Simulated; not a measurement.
MgSe:
```
CELL_PARAMETERS angstrom
      0.00000     2.97687     2.97687
      2.97687     0.00000     2.97687
      2.97687     2.97687     0.00000
ATOMIC_POSITIONS crystal
  Se 0.75000 0.75000 0.75000
  Mg 0.00000 0.00000 0.00000
```

This is the HSE06-relaxed structure.

All from DFT-HSE06 with PAW potentials, unless another level is named. Estimate the band gap.

3.60 eV (direct).

And the valence-band maximum?

at Γ.

Space group F-43m (zinc blende). The cell is a constructed one: a structure type filled with these elements; the Crystallography Open Database copy checked does not list it. COD files the formula under space group No. 225, so this cell is another polymorph or a model. Its standing as an ambient phase is unchecked. The cell was relaxed with HSE06 under the symmetry of its start; its stability against distortions is not shown here. The hybrid was solved on a coarse mesh, the path and, where they were found, the r²SCAN edge points; its band edges are the extreme levels among these. Spin–orbit coupling is left out wherever it is not named.

Potentials: the later of the program's two PAW sets.
